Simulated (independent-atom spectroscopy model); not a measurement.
Line intensities are computed for a thin foil, without absorption or detector efficiency. Only a fixed set of main lines is modelled (Kα, Kβ; from Sc Lℓ, Lη, Lα, Lβ1-4,6,15, Lγ1-3; from Gd Mα and Mβ, which are rough), and Siegbahn partners within 80 eV are merged at their weighted mean. Lines under 0.5 % are left out. Conditions: 200 keV beam, spectrum up to 10 keV.

Question: Every element of the compound shows at least one peak. Which elements are present, and in what ratio?

```
energy (keV)  relative intensity
       0.277                19.0
       0.348                 9.6
       0.353                 4.7
       0.396                10.5
       0.400                 5.3
       0.468                 2.9
       2.905                 1.9
       3.112                0.57
       3.286                49.8
       3.487                19.5
       3.559                 5.1
       3.714                 5.5
       3.922                 2.2
       4.089               100.0
       4.160                0.97
       4.460                12.8
```

In this model the signal per atom, relative to the largest, is 0.381 for the peak at 0.277, 1.00 for the peak at 4.089, 0.996 for the peak at 3.286.

Answer: Sc₂InC. Assignments: 0.277 C Kα1,2, 0.348 Sc Lℓ, 0.353 Sc Lη, 0.396 Sc Lα1,2, 0.400 Sc Lβ1, 0.468 Sc Lβ3,4, 2.905 In Lℓ, 3.112 In Lη, 3.286 In Lα1,2, 3.487 In Lβ1, 3.559 In Lβ3,4, 3.714 In Lβ2,15, 3.922 In Lγ1, 4.089 Sc Kα1,2, 4.160 In Lγ2,3, 4.460 Sc Kβ1,3. Intensity over signal per atom gives C 19.0/0.381 ≈ 50, Sc 100.0/1.00 ≈ 100, In 49.8/0.996 ≈ 50, in the ratio 1 : 2 : 1.
